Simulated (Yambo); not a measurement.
Material: SrO2 (space group I4/mmm, No. 139) under isotropic strain of -0.7 % on all lattice vectors; a = 4.106 Å, b = 4.106 Å, c = 4.106 Å, α = 129.75°, β = 129.75°, γ = 73.81° (3 atoms in the cell). The PBEsol cell relaxed from Materials Project entry mp-2697 was given an isotropic strain of -0.7 % on all lattice vectors, and the atoms were relaxed again.

With PBEsol (Quantum ESPRESSO, PseudoDojo norm-conserving, 84 Ry, without SOC), the gap between the mesh's edge points (Z → Z) is 2.747 eV.

Q: Estimate the G0W0 gap between the same points from Yambo (6×6×6 Γ-centred k mesh, 80 bands and a 8 Ry block in the screening, 80 bands in G with the Bruneval-Gonze terminator, plasmon pole fitted at 27.2 eV).

A: The correction is 2.279 eV, giving 5.027 eV, 1.8 times the PBEsol value.  Convergence of the G0W0 settings was not tested.
